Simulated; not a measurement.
An input:

Input:
```yaml
crystal:
  lattice:
    - [2.89199274, 0.0, 0.0]
    - [-1.44599637, 2.5045391804, 0.0]
    - [0.0, 0.0, 20.6537046498]
  atoms:
    - { symbol: Mo, position: [0.3333333333, 0.6666666667, 0.25] }
    - { symbol: Mo, position: [0.6666666667, 0.3333333333, 0.75] }
    - { symbol: N, position: [0.6666666667, 0.3333333333, 0.3101887294] }
    - { symbol: N, position: [0.3333333333, 0.6666666667, 0.8101887294] }
    - { symbol: N, position: [0.3333333333, 0.6666666667, 0.6898112706] }
    - { symbol: N, position: [0.6666666667, 0.3333333333, 0.1898112706] }
    - { symbol: Si, position: [0.6666666667, 0.3333333333, 0.3943812165] }
    - { symbol: Si, position: [0.3333333333, 0.6666666667, 0.8943812165] }
    - { symbol: Si, position: [0.3333333333, 0.6666666667, 0.6056187835] }
    - { symbol: Si, position: [0.6666666667, 0.3333333333, 0.1056187835] }
    - { symbol: N, position: [0.0, 0.0, 0.4190339075] }
    - { symbol: N, position: [0.0, 0.0, 0.9190339075] }
    - { symbol: N, position: [0.0, 0.0, 0.5809660925] }
    - { symbol: N, position: [0.0, 0.0, 0.0809660925] }
kpoints:
  mp_grid: { grid: [11, 11, 2] }
basis: { xc_grid: 2 }
hamiltonian:
  xc: pbe
  dispersion: d3bj
  pseudopotentials: { paw: { folder: ./paw }, kind: paw }
scf:
  occupations: { method: gaussian, width: 0.01 }
relax:
  f_tol: 0.01
  max_steps: 60
  cell: { stress_tol: 0.03 }
output: { eigenvalues: true }
```

Problem. How many symmetry operations and irreducible k-points will the run report?

Solution. 24 operations, 32 of 242 k-points.

Problem. With a cutoff of 420 eV, how many plane waves at Γ?

Solution. 2925.

It took very roughly 60 core-seconds on shared server cores.

Space group P6_3/mmc. The start of the workflow was typed in or built on a structure type; neither database checked (COD, Materials Project) lists it. Whether it is the stable phase at ambient conditions was not checked. Symmetry was held in the PBE+D3(BJ) relaxation; its stability against distortions is not shown here. The run is not spin-polarised.

Potentials: the earlier of the program's two PAW sets.

The program is a plane-wave DFT code.
